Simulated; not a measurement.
GaNi$_{3}$N (anti-perovskite), relaxed and computed with several functionals (plane waves, PAW).

```csv
functional,a (Å),ΔH_f (eV/atom),B₀ by P(V) fit (GPa)
PBEsol,___,___,___
r²SCAN,3.745,-0.16,214
PBE,3.784,-0.12,194
```

**Question.** What belongs in the gaps?

**Answer.** 
- PBEsol, a (Å): 3.730
- PBEsol, ΔH_f (eV/atom): -0.21
- PBEsol, B₀ by P(V) fit (GPa): 221

Constructed cells (a structure type filled with these elements, in neither database checked): GaNi3N, anti-perovskite. Began spin-polarised and lost the moments: GaNi3N, anti-perovskite with PBEsol; GaNi3N, anti-perovskite with r²SCAN; GaNi3N, anti-perovskite with PBE. All cells were relaxed under the symmetry of their starts (and spin orders); stability against distortions was not tested throughout. Scalar-relativistic: spin–orbit coupling is off unless named, which matters more the heavier the elements.

Potentials: the later of the program's two PAW sets.

The program is a plane-wave DFT code.

Formation energies count from the lowest solids of the elements computed at the same level, not from gases.
